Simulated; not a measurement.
Q: YSi2Pd2 in space group I4/mmm (No. 139; Y on 2a, Si on 4e, Pd on 4d) is relaxed with plane-wave PAW PBE. What lattice parameters of the conventional cell result?

A: a = 4.153 Å, c = 9.983 Å.

Q: Give the free coordinates with the occupied sites.

A: In one choice of origin and axes:

| atom | site | symmetry | x | y | z |
|---|---|---|---|---|---|
| Y | 2a | 4/mmm | 0.0000 | 0.0000 | 0.0000 |
| Si | 4e | 4mm | 0.0000 | 0.0000 | 0.3832 |
| Pd | 4d | -4m2 | 0.0000 | 0.5000 | 0.2500 |

Q: Is it a metal or does it have a gap at this level?

A: No gap at this level.

The workflow started from a Materials Project entry (that database holds measured and hypothetical structures alike); the Crystallography Open Database files this formula in space group No. 139, but the cells were not matched. Whether it is the stable phase at ambient conditions was not checked. Symmetry was held in the PBE relaxation; its stability against distortions is not shown here. The run is not spin-polarised. Scalar-relativistic: spin–orbit coupling is off unless named, which matters more the heavier the elements.

Potentials: the earlier of the program's two PAW sets.
